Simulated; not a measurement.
Problem. ZnS (rock salt, space group No. 225) is relaxed with the unnamed program at the HSE06 level (PAW). What lattice parameters of the conventional cell result?

Solution. a = 5.078 Å.

Problem. Is it a metal or does it have a gap at this level?

Solution. A gap of 0.72 eV, indirect.

Space group Fm-3m (rock salt). This is a known high-pressure phase of the composition, computed here at zero pressure and temperature. The cell was relaxed with HSE06 under the symmetry of its start; its stability against distortions is not shown here. The hybrid was solved on a coarse mesh, the path and, where they were found, the r²SCAN edge points; its band edges are the extreme levels among these.

Potentials: the later of the program's two PAW sets.
